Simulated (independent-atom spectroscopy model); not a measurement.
Model calculation of the refractive index n = 1 − δ + i β from Henke atomic scattering factors, independent atoms; the tables cover 30 eV to 30 keV.

The intended calculation: CsHS₂O₆F₂, density 2.775 g/cm³, photon energy 17479.3 eV.

**Question.** This was typed. What does the program do?

```yaml
formula: CsHS2O6F2
density: 2.775   # g/cm3
photon_energy: 60000   # eV
```

**Answer.** It refuses the input: photon energy outside the tables. The typed 60000 eV is above 30 keV. The sound input gives δ = 1.750e-06 and β = 2.824e-08.
